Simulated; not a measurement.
A starting guess for Ga2Pt:

```
CELL_PARAMETERS angstrom
      0.00000     3.65440     3.65440
      3.65440     0.00000     3.65440
      3.65440     3.65440     0.00000
ATOMIC_POSITIONS crystal
  Ga 0.62500 0.62500 0.62500
  Ga 0.12500 0.62500 0.62500
  Ga 0.62500 0.12500 0.62500
  Ga 0.62500 0.62500 0.12500
  Pt 0.25000 0.25000 0.25000
  Pt 0.00000 0.00000 0.00000
```

**Question.** What pressure does the unnamed program at the r²SCAN level (PAW) find here?

**Answer.** -4.1 GPa.

**Question.** Cell and atoms are relaxed under the start's symmetry. What changes?

**Answer.** The volume shrinks by 3.9 % and the energy changes by -8 meV/atom; space group Fd-3m. Structure at the end of this first relaxation, on a coarse k-mesh:
```
CELL_PARAMETERS angstrom
      0.00000     3.60681     3.60681
      3.60681     0.00000     3.60681
      3.60681     3.60681     0.00000
ATOMIC_POSITIONS crystal
  Ga 0.62500 0.62500 0.62500
  Ga 0.12500 0.62500 0.62500
  Ga 0.62500 0.12500 0.62500
  Ga 0.62500 0.62500 0.12500
  Pt 0.25000 0.25000 0.25000
  Pt 0.00000 0.00000 0.00000
```

The cell is a constructed one: a structure type filled with these elements; neither database checked (COD, Materials Project) lists it. COD files the formula under space group No. 225, so this cell is another polymorph or a model. Whether it is the stable phase at ambient conditions was not checked. The cell was relaxed with r²SCAN under the symmetry of its start; whether a distortion lowers the energy is not shown. The run is not spin-polarised. Scalar-relativistic: spin–orbit coupling is off unless named, which matters more the heavier the elements.

Potentials: the earlier of the program's two PAW sets. The files were generated under PBE; for other functionals the program regenerates the frozen cores, and for LDA and PBEsol the local potential too.
